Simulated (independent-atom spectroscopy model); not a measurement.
Calculated thin-foil intensities (RBEB ionisation, xraylib yields and rates) for an ideal detector. Only a fixed set of main lines is modelled (Kα, Kβ; from Sc Lℓ, Lη, Lα, Lβ1-4,6,15, Lγ1-3; from Gd Mα and Mβ, which are rough), and Siegbahn partners within 80 eV are merged at their weighted mean. Lines under 0.5 % are left out. Conditions: 120 keV beam, spectrum up to 20 keV.

**Question.** Every element of the compound shows at least one peak. Which elements are present, and in what ratio?

```csv
energy (keV),relative intensity
0.277,10.9
0.525,100.0
0.556,2.4
0.568,0.70
0.637,18.0
0.648,5.6
0.720,1.1
2.010,24.3
2.136,1.1
3.313,26.3
3.590,3.0
5.895,26.4
6.490,3.5
```

In this model the signal per atom, relative to the largest, is 0.414 for the peak at 0.277, 0.542 for the peak at 0.525, 1.00 for the peak at 5.895, 0.920 for the peak at 2.010, 0.999 for the peak at 3.313.

**Answer.** KMnPCO₇. Assignments: 0.277 C Kα1,2, 0.525 O Kα1,2, 0.556 Mn Lℓ, 0.568 Mn Lη, 0.637 Mn Lα1,2, 0.648 Mn Lβ1, 0.720 Mn Lβ3,4, 2.010 P Kα1,2, 2.136 P Kβ1,3, 3.313 K Kα1,2, 3.590 K Kβ1,3, 5.895 Mn Kα1,2, 6.490 Mn Kβ1,3. Intensity over signal per atom gives C 10.9/0.414 ≈ 26, O 100.0/0.542 ≈ 180, Mn 26.4/1.00 ≈ 26, P 24.3/0.920 ≈ 26, K 26.3/0.999 ≈ 26, in the ratio 1 : 7 : 1 : 1 : 1.
